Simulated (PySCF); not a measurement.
## What different calculations give for F2Sr (SMILES [F][Sr][F])

```tsv
quantity	value	level	conditions
dipole moment	6.67 D	HF/def2-TZVPD, PySCF	[1]
dipole moment	5.99 D	PBE/def2-TZVPD, PySCF	[1]
highest occupied level	-13.41 eV	HF/def2-TZVPD, PySCF	[1]
highest occupied level	-6.64 eV	PBE/def2-TZVPD, PySCF	[1]
mean static polarisability	20.4 bohr³	HF/def2-TZVPD, PySCF	[1]
mean static polarisability	29.9 bohr³	PBE/def2-TZVPD, PySCF	[1]
orbital gap	13.05 eV	HF/def2-TZVPD, PySCF	[1]
orbital gap	4.31 eV	PBE/def2-TZVPD, PySCF	[1]
```

[1] gas phase, geometry B3LYP-D3(BJ)/def2-TZVP.

Read each number with its level of theory.
